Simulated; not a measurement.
Given:

GaSb:
```cif
data_GaSb
_chemical_formula_sum 'Ga1 Sb1'
_space_group_name_H-M_alt 'P 1'
_space_group_IT_number 1
_cell_length_a 3.90325
_cell_length_b 3.90325
_cell_length_c 3.60146
_cell_angle_alpha 90.000
_cell_angle_beta 90.000
_cell_angle_gamma 120.000
loop_
_space_group_symop_operation_xyz
  'x, y, z'
loop_
_atom_site_label
_atom_site_type_symbol
_atom_site_fract_x
_atom_site_fract_y
_atom_site_fract_z
_atom_site_occupancy
Ga1 Ga 0.00000 0.00000 0.00000 1
Sb1 Sb 0.66667 0.33333 0.50000 1
```

This is the PBEsol-relaxed structure.

All from the unnamed program at the PBEsol level (PAW), unless another level is named. Predict the highest zone-centre frequency.

137 cm^-1.

Give the Young's modulus.

43.7 GPa.

Space group P-6m2. The cell is a constructed one: a structure type filled with these elements; neither database checked (COD, Materials Project) lists it. It is not the phase usual at ambient conditions (space group No. 216). The PBEsol relaxation kept the symmetry of its start; whether a distortion lowers the energy is not shown. As this level gives no gap, phonon frequencies hold no LO–TO term and depend on the k-mesh and smearing (Fermi–Dirac, 0.1 eV here). Scalar-relativistic: spin–orbit coupling is off unless named, which matters more the heavier the elements.

Potentials: the earlier of the program's two PAW sets. The files were generated under PBE; for other functionals the program regenerates the frozen cores, and for LDA and PBEsol the local potential too.
